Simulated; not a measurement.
MoH₂:
```yaml
crystal:
  lattice:
    - [2.74014, 0.00000, 0.00000]
    - [-1.37007, 2.37303, 0.00000]
    - [0.00000, 0.00000, 31.00000]
  atoms:
    - { symbol: H, position: [0.33333, 0.66667, 0.46367] }
    - { symbol: Mo, position: [0.00000, 0.00000, 0.50000] }
    - { symbol: H, position: [0.66667, 0.33333, 0.53633] }
```
Free-standing layer in the xy plane with vacuum along z and no interaction between images.

Relaxed with r²SCAN+D4. Special points in fractions of this cell's reciprocal vectors: Γ (0.000, 0.000, 0.000); M (0.500, 0.000, 0.000); K (0.333, 0.333, 0.000).

Problem. List the band energies nearest the Fermi level at these points for the unnamed program at the r²SCAN+D4 level (PAW).

Solution. In eV from the Fermi level; about four levels below and three above (degenerate sets whole), none deeper than 8.9 eV; … stands for higher levels left out; points with the same levels are listed once.

```
k                    below                above
-  -----------------------  -------------------
Γ  -5.00 -3.18 -1.06 -1.06  2.20 2.20 4.62 4.62
M        -7.51 -4.22 -3.32       0.05 0.99 4.34
K  -5.60 -5.60 -1.72 -1.72               0.57 …
```

Space group P-3m1 (1T). The layer was typed in or built on a layer type; whether it exists free-standing was not checked. The cell was relaxed with r²SCAN+D4 under the symmetry of its start; its stability against distortions is not shown here. The run is not spin-polarised. Spin–orbit coupling is left out wherever it is not named.

Potentials: the later of the program's two PAW sets.
